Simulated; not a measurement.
## Relaxation of MnC2

All numbers below come from an electronic-structure code, DFT PBE, scalar-relativistic, plane waves, PAW. Run with 420 eV cutoff, 18×18×18 k-mesh, Gaussian smearing of 0.10 eV, no spin polarisation.

What was changed in CaC2: Ca → Mn on all its sites, cell and atoms relaxed.

Input:

```yaml
crystal:
  lattice:
    - [1.3130521891, 0.7580910349, 3.951730618]
    - [-1.3130521891, 0.7580910349, 3.951730618]
    - [0.0, -1.5161820697, 3.951730618]
  atoms:
    - { symbol: Mn, position: [0.0, 0.0, 0.0] }
    - { symbol: C, position: [0.5583662147, 0.5583662147, 0.5583662147] }
    - { symbol: C, position: [0.4416337853, 0.4416337853, 0.4416337853] }
basis:
  ecutwfc: 420
kpoints:
  mp_grid: { grid: [18, 18, 18] }
hamiltonian:
  xc: pbe
scf:
  occupations: { method: gaussian, width: 0.1 }
output:
  forces: true
  stress: true
  eigenvalues: true
relax:
  adjacent_minimum: "off"
  f_tol: 0.01
  max_steps: 60
  cell: { stress_tol: 0.1 }
```

F is the free energy. Steps run on the plane waves of an earlier cell, but the last one, and at times one on the way, on a freshly chosen basis, so a repeated geometry can differ a little in energy.

Steps:

```json
{"step": "1", "F − F(1) (eV)": "0.0000", "largest force component (eV/Å)": "0.082", "V (Å³/atom)": "7.867", "P (GPa)": "-0.05"}
{"step": "2", "F − F(1) (eV)": "-0.0001", "largest force component (eV/Å)": "0.037", "V (Å³/atom)": "7.865", "P (GPa)": "0.02"}
{"step": "3", "F − F(1) (eV)": "-0.0001", "largest force component (eV/Å)": "0.003", "V (Å³/atom)": "7.865", "P (GPa)": "0.03"}
{"step": "4", "F − F(1) (eV)": "-0.0001", "largest force component (eV/Å)": "0.003", "V (Å³/atom)": "7.865", "P (GPa)": "0.03"}
```

Relaxed structure:

```yaml
crystal:
  lattice:
    - [1.31266, 0.75787, 3.95321]
    - [-1.31266, 0.75787, 3.95321]
    - [0.00000, -1.51573, 3.95321]
  atoms:
    - { symbol: Mn, position: [0.00000, 0.00000, 0.00000] }
    - { symbol: C, position: [0.55827, 0.55827, 0.55827] }
    - { symbol: C, position: [0.44173, 0.44173, 0.44173] }
```

Symmetry: R-3m, No. 166, trigonal system. Conventional cell: a = 2.625 Å, b = 2.625 Å, c = 11.860 Å, α = 90.00°, β = 90.00°, γ = 120.00°. Mn (site symmetry -3m) is surrounded by 6 C at 1.99 Å. C (site symmetry 3m) has 1 C at 1.38 Å as nearest neighbours.

The run converged. The run took roughly 40 core-seconds.